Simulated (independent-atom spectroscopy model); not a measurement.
Simulated microprobe data: single-scattering Monte Carlo (8000 tracks, Dirac elastic cross sections, Joy-Luo stopping), k-ratios against notional pure-element standards, absorption on the way out, no fluorescence or Coster-Kronig feeding. H to Be give no line.

Question: At 20 keV and take-off angle 40° a compound of density 6.352 g/cm³ gives the k-ratios Cr Kα 0.162, Ag Lα 0.297, Se Lα 0.335. It holds only these elements. What is its simplest formula?

Answer: The composition follows by iterating the matrix correction: CrAgSe₂, with mass fractions Cr 16.4 %, Ag 33.9 %, Se 49.7 %. The matrix corrections, mass fraction over k-ratio, are Cr 1.01, Ag 1.14, Se 1.48; the escaping fractions of the generated X-rays are Cr 0.88, Ag 0.73, Se 0.43.

Run: 1.0 s of CPU time on 1 thread of Intel(R) Xeon(R) Processor @ 2.60GHz (shared host), peak memory 0.87 GiB. The time includes the standards where they had not yet been cached.
